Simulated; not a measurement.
ZrO2 (anatase)

```xyz
6
Lattice="-1.9994 1.9994 5.3250 1.9994 -1.9994 5.3250 1.9994 1.9994 -5.3250" Properties=species:S:1:pos:R:3 pbc="T T T"
Zr     0.0000     0.0000     0.0000
Zr     0.0000     1.9994     2.6625
O      0.0000     0.0000     8.5052
O      0.0000     1.9994     0.5177
O      0.0000     1.9994     4.8073
O      0.0000     0.0000     2.1448
```

The slice is a (001) plane (indices of the conventional cell) through the point (0.951, 0.451, 0.500) (fractional), spanned by u = [101] and v = [011] in vectors of this cell: u (4.00 Å) and v (4.00 Å, at 90° to u). It covers one period; positions are fractions (u, v).

All values below come from PBEsol (plane waves to 420 eV, PAW, scalar-relativistic). k mesh 12×12×12. These are valence fields of a PAW run, semicore shells included where kept as valence: close to a nucleus they are smooth pseudo fields. This structure of ZrO2 comes from the Materials Project and wasn't matched to a measured cell, so whether it has been observed is unchecked; the measured ambient cells at hand have space group No. 14 or 29 or 137 or 225. ZrO2 is run without spin polarisation. ZrO2 was relaxed with its symmetry unable to fall.

Three fields on this plane, each scaled to ten steps between its own extremes (0 low, 9 high; the total valence density on a logarithmic scale, the potential cut 8 eV below its top; x marks points blanked near nuclei; v = 0 in the bottom row):

Map A
```
|xxxxxxxx63210000000001236xxxxxxx|
|xxxxxxx9531100000000011359xxxxxx|
|xxxxxxx7421000000000001247xxxxxx|
|xxxxxx953210000000000012359xxxxx|
|xxxxxx642100000000000001246xxxxx|
|xxxx7542110000000000000112457xxx|
|xx65432110000000000000001123456x|
|43332211000000000000000001122333|
|22211100000000000000000000011122|
|11111000000000000000000000001111|
|xxxx0000000000000000000000000xxx|
|xxxxx00000000001110000000000xxxx|
|xxxxxx000000001111100000000xxxxx|
|xxxxxx000000001111100000000xxxxx|
|xxxxxx000000001111100000000xxxxx|
|xxxxxx000000001111100000000xxxxx|
|xxxxxx000000001111100000000xxxxx|
|xxxxxx000000001111100000000xxxxx|
|xxxxxx000000001111100000000xxxxx|
|xxxxx00000000001110000000000xxxx|
|xxxx0000000000000000000000000xxx|
|11111000000000000000000000001111|
|22211100000000000000000000011122|
|43332211000000000000000001122333|
|xx65432110000000000000001123456x|
|xxxx7542110000000000000112457xxx|
|xxxxxx642100000000000001246xxxxx|
|xxxxxx953210000000000012359xxxxx|
|xxxxxxx7421000000000001247xxxxxx|
|xxxxxxx9531100000000011359xxxxxx|
|xxxxxxxx63210000000001236xxxxxxx|
|xxxxxxxx63210000000001236xxxxxxx|
```

Map B
```
|xxxxxxxx00000000000000000xxxxxxx|
|xxxxxxx0000000000000000000xxxxxx|
|xxxxxxx0000000000000000000xxxxxx|
|xxxxxx000000000000000000000xxxxx|
|xxxxxx000000000000000000000xxxxx|
|xxxx1111100000000000000011111xxx|
|xx11222111000000000000011122211x|
|12233332211000000000001122333322|
|33445443211000000000001123445443|
|55677654321100000000011234567765|
|xxxx9865321100000000011235689xxx|
|xxxxx97532110000000001123579xxxx|
|xxxxxx753211000000000112357xxxxx|
|xxxxxx753211000000000112357xxxxx|
|xxxxxx643210000000000012346xxxxx|
|xxxxxx543210000000000012345xxxxx|
|xxxxxx643210000000000012346xxxxx|
|xxxxxx753211000000000112357xxxxx|
|xxxxxx753211000000000112357xxxxx|
|xxxxx97532110000000001123579xxxx|
|xxxx9865321100000000011235689xxx|
|55677654321100000000011234567765|
|33445443211000000000001123445443|
|12233332211000000000001122333322|
|xx11222111000000000000011122211x|
|xxxx1111100000000000000011111xxx|
|xxxxxx000000000000000000000xxxxx|
|xxxxxx000000000000000000000xxxxx|
|xxxxxxx0000000000000000000xxxxxx|
|xxxxxxx0000000000000000000xxxxxx|
|xxxxxxxx00000000000000000xxxxxxx|
|xxxxxxxx00000000000000000xxxxxxx|
```

Map C
```
|xxxxxxxx89999999999999998xxxxxxx|
|xxxxxxx6899999999999999986xxxxxx|
|xxxxxxx7899999999999999987xxxxxx|
|xxxxxx578899999999999998875xxxxx|
|xxxxxx567888999999999988765xxxxx|
|xxxx2345678889999999888765432xxx|
|xx00023456788899999888765432000x|
|00000013456788999998876543100000|
|00000000245678899988765420000000|
|00000000134678889888764310000000|
|xxxx0000014567888887653100000xxx|
|xxxxx00000356788888765300000xxxx|
|xxxxxx000024677888776420000xxxxx|
|xxxxxx000014567777765410000xxxxx|
|xxxxxx000013567777765310000xxxxx|
|xxxxxx000013567777765310000xxxxx|
|xxxxxx000013567777765310000xxxxx|
|xxxxxx000014567888765410000xxxxx|
|xxxxxx000024677888776420000xxxxx|
|xxxxx00000356788888765300000xxxx|
|xxxx0000014567888887654100000xxx|
|00000000134678889888764310000000|
|00000000245678899988765421000000|
|00000013456788999998876543100000|
|xx00023456788999999888765432000x|
|xxxx2345678889999999888766432xxx|
|xxxxxx567889999999999988765xxxxx|
|xxxxxx578899999999999998875xxxxx|
|xxxxxxx7899999999999999987xxxxxx|
|xxxxxxx6899999999999999986xxxxxx|
|xxxxxxxx89999999999999998xxxxxxx|
|xxxxxxxx89999999999999998xxxxxxx|
```

### Question
Assign the maps to these fields: density of the lowest conduction band (whole band as if filled, smooth part); density of the highest valence band (whole band, smooth part); electrostatic potential energy of an electron, from the cell's mean.

### Answer
A is the density of the highest valence band (whole band, smooth part); B is the density of the lowest conduction band (whole band as if filled, smooth part); C is the electrostatic potential energy of an electron, from the cell's mean.
